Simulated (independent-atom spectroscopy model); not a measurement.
## Angle-resolved photoemission from 1.5 nm CaF₂ on SrTiO₃

Model calculation of the angle-resolved photoelectron peak ratio of a uniform film on a substrate, with effective attenuation lengths from TPP-2M inelastic mean free paths (nominal band gaps) corrected for elastic scattering by the single-scattering albedo, Dirac-Hartree-Slater cross sections, magic-angle geometry in the dipole approximation. Angles are from the surface normal. Film CaF₂ (3.07 g/cm³) on SrTiO₃ (5.12 g/cm³), photon energy 1486.7 eV, peaks F 1s (film) and O 1s (substrate).

Attenuation lengths: 2.10 nm for the film peak in the film, 2.45 nm for the substrate peak in the film and 1.58 nm in the substrate.

The ratio is R = R∞·[1 − exp(−d/(L_f cos θ))]/exp(−d/(L_s cos θ)), with L_f and L_s the first two lengths and R∞ = 1.898 the ratio of the bulk signals, which holds the third.

| emission angle (°) | film/substrate ratio |
| --- | --- |
| 0 | 1.79 |
| 10 | 1.82 |
| 20 | 1.94 |
| 30 | 2.16 |
| 40 | 2.56 |
| 45 | 2.87 |
| 50 | 3.30 |
| 55 | 3.93 |
